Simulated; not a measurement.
**Molecular dynamics of rocksalt-structured CmAs**

Method: PBEsol, scalar-relativistic; collinear spin; PAW, 420 eV, Γ-centred 4×4×4 mesh, 0.05 eV Gaussian smearing; PAW files: the program's generated set soft_2.

The start was a prototype's sites filled with these elements; the Crystallography Open Database holds the compound in this structure.

A 2×2×1 supercell of the relaxed crystal (8 atoms) starts from its ideal positions with Maxwell–Boltzmann velocities for 900 K; NVT with a Langevin thermostat, time step 2.0 fs.

```xyz
8
Lattice="0.000 5.821 5.821 5.821 0.000 5.821 2.911 2.911 0.000" Properties=species:S:1:pos:R:3 pbc="T T T"
Cm    2.911    2.911    2.911
As    0.000    0.000    0.000
Cm    5.821    2.911    5.821
As    2.911    0.000    2.911
Cm    2.911    5.821    5.821
As    0.000    2.911    2.911
Cm    5.821    5.821    8.732
As    2.911    2.911    5.821
```

Starting moments (μB, in the order of the atoms): 7.33, 0.0, 7.33, 0.0, 7.33, 0.0, 7.33, 0.0.

How do temperature, potential energy and pressure develop over the first steps?

Kinetic energy flows into the lattice: the temperature goes from 788 K to a minimum of 472 K at 34 fs and stands at 913 K after 80 fs, with the potential energy 72 meV/atom over the start. Starting from the bottom of their wells, the modes swing together and trade kinetic for potential energy, and the thermostat adds or takes energy besides: kinetic plus potential energy has changed by 88 meV/atom at the last step. On so few atoms its random kicks make the temperature jump from step to step. The run is far too short for thermal averages. The temperature counts 3N degrees of freedom, and the pressure holds the kinetic part.

```csv
t (fs),T (K),E_pot − E_pot(0) (meV/atom),P (GPa),rms shift (Å)
0.0,788,0.0,0.41,0.000
2.0,766,0.3,0.40,0.009
4.0,740,1.2,0.39,0.018
6.0,773,2.8,0.43,0.027
8.0,696,4.9,0.41,0.036
10.0,732,7.5,0.47,0.044
12.0,746,10.6,0.52,0.053
14.0,746,14.1,0.56,0.061
16.0,669,17.8,0.57,0.069
18.0,686,21.9,0.63,0.076
20.0,699,26.4,0.70,0.084
22.0,708,31.3,0.77,0.092
24.0,720,36.6,0.86,0.100
26.0,723,42.3,0.94,0.107
28.0,668,48.1,0.99,0.115
30.0,656,53.9,1.07,0.122
32.0,482,59.1,1.04,0.128
34.0,472,63.5,1.09,0.133
36.0,495,67.2,1.15,0.138
38.0,531,70.4,1.21,0.142
40.0,507,73.1,1.22,0.146
42.0,660,75.6,1.34,0.149
44.0,687,78.1,1.38,0.152
46.0,683,80.3,1.40,0.155
48.0,631,82.3,1.40,0.158
50.0,637,83.8,1.42,0.160
52.0,600,84.8,1.42,0.162
54.0,663,85.4,1.48,0.164
56.0,653,85.2,1.49,0.165
58.0,677,84.5,1.50,0.166
60.0,712,83.0,1.52,0.166
62.0,708,81.1,1.51,0.166
64.0,733,79.2,1.51,0.166
66.0,823,77.3,1.55,0.167
68.0,847,75.5,1.56,0.167
70.0,984,73.7,1.63,0.167
72.0,994,72.1,1.62,0.168
74.0,942,70.9,1.59,0.169
76.0,902,70.7,1.58,0.170
78.0,955,71.1,1.63,0.172
80.0,913,72.3,1.65,0.174
```

Positions (Å) and forces (eV/Å) at t = 62.0 fs:

```xyz
8
Lattice="0.000 5.821 5.821 5.821 0.000 5.821 2.911 2.911 0.000" Properties=species:S:1:pos:R:3:forces:R:3 pbc="T T T"
Cm    3.066    2.907    2.850   -0.694    0.630   -0.290
As   -0.040   -0.065   -0.111    0.342    0.199    0.476
Cm    5.854    2.818    5.812   -0.241    0.455    0.139
As    3.091    0.079    2.823   -0.852   -0.273    0.839
Cm    2.985    5.729    5.900   -0.549    0.835   -1.066
As   -0.136    3.004    3.025    1.374   -0.465   -0.770
Cm    5.881    5.871    8.673   -0.055   -0.335   -0.085
As    2.856    3.000    5.628    0.677   -1.047    0.757
```

Run time: 11 min on 8 threads of Arm Neoverse V2 (shared host), peak memory 1.7 GiB.

Without a U the 5f levels of Cm lie too near the Fermi level, so their share of the states there, and what hangs on it, is overstated. Scalar-relativistic only: spin–orbit splittings of the heavy atoms' levels are missing. The k-mesh is coarse, so small energy differences aren't converged.
